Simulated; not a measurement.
Here is the system:

MnO2:
```xyz
12
Lattice="0.0000 4.0163 4.0163 4.0163 0.0000 4.0163 4.0163 4.0163 0.0000" Properties=species:S:1:pos:R:3 pbc="T T T"
Mn     3.0122     1.0041     3.0122
Mn     1.0041     1.0041     1.0041
Mn     1.0041     3.0122     3.0122
Mn     3.0122     3.0122     1.0041
O      7.1417     4.9070     4.9070
O      5.1336     5.1336     2.8989
O      4.9070     7.1417     4.9070
O      2.8989     2.8989     2.8989
O      7.1417     7.1417     7.1417
O      5.1336     2.8989     5.1336
O      4.9070     4.9070     7.1417
O      2.8989     5.1336     5.1336
```
The run is spin-polarised.

This is the r²SCAN-relaxed structure.

Problem. All from the unnamed program at the r²SCAN level (PAW), unless another level is named. Estimate the magnetic order.

Solution. ferromagnetic.

Space group Fd-3m. The workflow started from a Materials Project entry (that database holds measured and hypothetical structures alike); the Crystallography Open Database copy checked does not list it. It is not the phase usual at ambient conditions (space group No. 136). The cell was relaxed with r²SCAN under the symmetry of its start; its stability against distortions is not shown here. Spin order of the final state: ferromagnetic, chosen from 2 collinear starts compared on coarse meshes (ties went to the first, and starts can fall back to one state), not a proven ground state. Other orbital occupations within this spin state were not tried. No Hubbard U is applied.

Potentials: the later of the program's two PAW sets.
